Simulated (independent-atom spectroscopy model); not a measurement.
Simulated ion backscattering from a thin film (Rutherford cross sections with L'Ecuyer screening, mean atomic weights, no energy loss or resonances); ideal resolution, and atoms about as light as the ion give no peak. Conditions: 3 MeV ⁷Li ions, scattering angle 120°.

Q: Which composition gives this spectrum?

```tsv
energy (keV)	relative intensity
722	4.5
2541	100.0
```

In this model the signal per atom, relative to the largest, is 0.0180 for the peak at 722, 1.00 for the peak at 2541.

A. I₂O₅
B. I₂O₃
C. I₃O₅
D. IO₂

A: A. Assignments: 722 O, 2541 I. Intensity over signal per atom gives O 4.5/0.0180 ≈ 250, I 100.0/1.00 ≈ 100, in the ratio 5 : 2.
